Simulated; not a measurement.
Sb2Pt in space group Pa-3 (No. 205; Pt on 4a, Sb on 8c) at seven volumes, DFT-LDA with PAW potentials, atoms relaxed at each in a fixed cubic cell. One row is withheld.

| V (Å³/atom) | P (GPa) |
|---|---|
| 20.072 | 15.35 |
| 20.734 | 9.27 |
| 21.396 | 4.21 |
| 22.057 | 0.00 |
| 22.719 | ? |
| 23.381 | -6.35 |
| 24.042 | -8.77 |

Task: Fit the shown pressures and predict the withheld one.

Result: P = (3/2)B₀(x^(7/2) − x^(5/2))[1 + (3/4)(B′ − 4)(x − 1)] with x = (V₀/V)^(2/3). Least squares on the six rows gives V₀ = 22.060 Å³/atom, B₀ = 127 GPa, B′ = 5.19. At V = 22.719, x = 0.9806 and P = -3.46 GPa. The run itself gave -3.46 GPa.

The LDA relaxation kept the symmetry of its start; of distortions, only those at the zone centre were tested. The run is not spin-polarised. Scalar-relativistic: spin–orbit coupling is off unless named, which matters more the heavier the elements.

Potentials: the later of the program's two PAW sets.
